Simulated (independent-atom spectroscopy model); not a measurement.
## K₂LiRhF₆: electron-excited X-ray lines

Material: K₂LiRhF₆, density 3.901 g/cm³ (from a DFT-relaxed cell). Calculated thin-foil intensities (RBEB ionisation, xraylib yields and rates) for an ideal detector. Only a fixed set of main lines is modelled (Kα, Kβ; from Sc Lℓ, Lη, Lα, Lβ1-4,6,15, Lγ1-3; from Gd Mα and Mβ, which are rough), and Siegbahn partners within 80 eV are merged at their weighted mean. Lines under 0.5 % are left out.

Conditions: 60 keV beam, spectrum up to 20 keV.

```
energy (keV)  assignment  relative intensity
       0.677     F Kα1,2               100.0
       2.377       Rh Lℓ                 1.0
       2.696    Rh Lα1,2                27.0
       2.834      Rh Lβ1                 9.8
       2.906    Rh Lβ3,4                 2.3
       3.001   Rh Lβ2,15                 1.8
       3.144      Rh Lγ1                0.67
       3.313     K Kα1,2                49.7
       3.590     K Kβ1,3                 5.7
```

Task: How do the shares of the listed intensity compare with the atomic fractions?

Result: F: 50.5 % of the intensity, 60.0 % of the atoms; K: 28.0 % of the intensity, 20.0 % of the atoms; Rh: 21.5 % of the intensity, 10.0 % of the atoms. Ionisation cross sections and fluorescence yields differ from line to line. No peak is listed for Li (not excited, outside the range or under the cut).
